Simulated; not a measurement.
RbLuSe2: what a change of scf.algorithm does

Level of theory: PBE, no spin polarisation, scalar-relativistic; plane waves to 420 eV (PAW set soft_2), k-mesh 9×9×9. These are the settings of the reference run.

Cell:

```cif
data_structure
_symmetry_space_group_name_H-M 'P 1'
_symmetry_Int_Tables_number 1
_cell_length_a 8.3318
_cell_length_b 8.3318
_cell_length_c 8.3318
_cell_angle_alpha 28.982
_cell_angle_beta 28.982
_cell_angle_gamma 28.982
_cell_volume 120.10
loop_
_atom_site_label
_atom_site_type_symbol
_atom_site_fract_x
_atom_site_fract_y
_atom_site_fract_z
_atom_site_occupancy
Rb1 Rb 0.50000 0.50000 0.50000 1
Lu1 Lu 0.00000 0.00000 0.00000 1
Se1 Se 0.26917 0.26917 0.26917 1
Se2 Se 0.73083 0.73083 0.73083 1
```

The reference run of this cell is solved again as a single point with these keys changed:

| key | reference run | changed run |
| --- | --- | --- |
| scf.algorithm | not typed | direct_min |

Q: How does the changed run end?

A: 

```
                                    quantity  reference run  changed run
energy, changed less reference (meV an atom)              0          0.0
                              pressure (GPa)            0.0          0.0
                        largest force (eV/Å)           0.00         0.00
                        gap on the mesh (eV)           2.02         2.02
```

The results hardly move, so this setting matters little here, or the typed value is the one that the program takes anyway. It took 6 iterations from the trained starting density.

Caveats: a single point, atoms not relaxed again; semilocal functionals make gaps too small and can close them.

Cost: of two timed runs behind this (inputs of 4 atoms), the shorter took 11 s of wall time and the longer 24 s, on 8 threads of Arm Neoverse V2. Of these: PBE cell relaxation, 24 s. Launch command: `dft run input.yaml --threads 8 --pin off --max-ram 14336MiB --backend cpu --events-out ev --progress --plain --runs-dir out`. The hosts were shared with other jobs. The program was a development build.
